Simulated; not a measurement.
Te2W:
```
Te2W
1.0
    3.49987     0.00000     0.00000
   -1.74993     3.03098     0.00000
    0.00000     0.00000    13.74063
Te W
4 2
Cartesian
  0.00000   2.02065   5.26072
  1.74993   1.01033   8.47992
  1.74993   1.01033  12.13103
  0.00000   2.02065   1.60960
  0.00000   2.02065  10.30548
  1.74993   1.01033   3.43516
```

Relaxed with PBE+D3(BJ). Special points in fractions of this cell's reciprocal vectors: Γ (0.000, 0.000, 0.000); M (0.500, 0.000, 0.000); K (0.333, 0.333, 0.000); A (0.000, 0.000, 0.500); L (0.500, 0.000, 0.500); H (0.333, 0.333, 0.500).

Q: List the band energies nearest the valence-band maximum at these points for the unnamed program at the PBE+D3(BJ) with spin–orbit coupling level (PAW).

A: In eV from the valence-band maximum; about four levels below and three above (degenerate sets whole), none deeper than 8.9 eV; points with the same levels are listed once.

```csv
k,below,above
Γ,-0.59 -0.59 -0.04 -0.04,2.43 2.43 2.58 2.58
M,-0.87 -0.87 -0.53 -0.53,1.47 1.47 1.49 1.49
K,-0.60 -0.60 0.00 0.00,0.77 0.77 0.94 0.94
A,-0.17 -0.17 -0.17 -0.17,2.48 2.48 2.48 2.48
L,-0.71 -0.71 -0.71 -0.71,1.49 1.49 1.49 1.49
H,-0.58 -0.58 -0.13 -0.13,0.87 0.87 0.93 0.93
```

Space group P6_3/mmc. The first step of the workflow began from a Materials Project structure, measured or hypothetical; the Crystallography Open Database copy checked does not list it. COD files the formula under space group No. 31, so this cell is another polymorph or a model. Its standing as an ambient phase is unchecked. The cell was relaxed with PBE+D3(BJ) under the symmetry of its start; of distortions, only those at the zone centre were tested. No spin polarisation was allowed.

Potentials: the later of the program's two PAW sets.
